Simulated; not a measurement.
A generated cell, not matched to a known phase here, of ZrTi: P3m1 (No. 156), hP6; a = b = 3.0933 Å, c = 14.8058 Å, α = β = 90.00°, γ = 120.00°; Ti 1a (0.000, 0.000, 0.761); Zr 1a (0.000, 0.000, 0.409); Zr 1a (0.000, 0.000, 0.079); Ti 1c (0.667, 0.333, 0.910); Zr 1c (0.667, 0.333, 0.595); Ti 1c (0.667, 0.333, 0.245). Method: PBE (plane waves to 420 eV, PAW, scalar-relativistic). Element references, the lowest calculated here: Zr (P6₃/mmc), Ti (P6₃/mmc).

### Question
Estimate the formation energy of this P3m1 form of ZrTi from the elements that PBE returns for this input.

### Answer
0.06 eV/atom.

Values are rounded to 0.01 eV/atom. Not shown to be the ambient phase of their composition (a lower form may be missing, and a cell relaxed within its start's symmetry can be a saddle point): ZrTi (P3m1). The compounds carry no spin polarisation.
